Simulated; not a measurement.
ScPd3N (anti-perovskite, Pm-3m) at seven volumes, plane-wave PAW PBEsol, scaled uniformly. One row is withheld.

| V (Å³/atom) | P (GPa) |
|---|---|
| 12.951 | 21.61 |
| 13.378 | 13.12 |
| 13.805 | 5.99 |
| 14.232 | 0.00 |
| 14.659 | -5.02 |
| 15.086 | ? |
| 15.513 | -12.75 |

Question: Fit the shown pressures and predict the withheld one.

Answer: Third-order Birch–Murnaghan: P = (3/2)B₀(x^(7/2) − x^(5/2))[1 + (3/4)(B′ − 4)(x − 1)] with x = (V₀/V)^(2/3). Least squares on the six rows gives V₀ = 14.232 Å³/atom, B₀ = 182.3 GPa, B′ = 4.84. At V = 15.086, x = 0.9619 and P = -9.23 GPa. The run itself gave -9.23 GPa.

The start of the workflow was typed in or built on a structure type; neither database checked (COD, Materials Project) lists it. Its standing as an ambient phase is unchecked. The cell was relaxed with PBEsol under the symmetry of its start; phonons show weakly imaginary modes. The run is not spin-polarised.

Potentials: the earlier of the program's two PAW sets. The files were generated under PBE; for other functionals the program regenerates the frozen cores, and for LDA and PBEsol the local potential too.
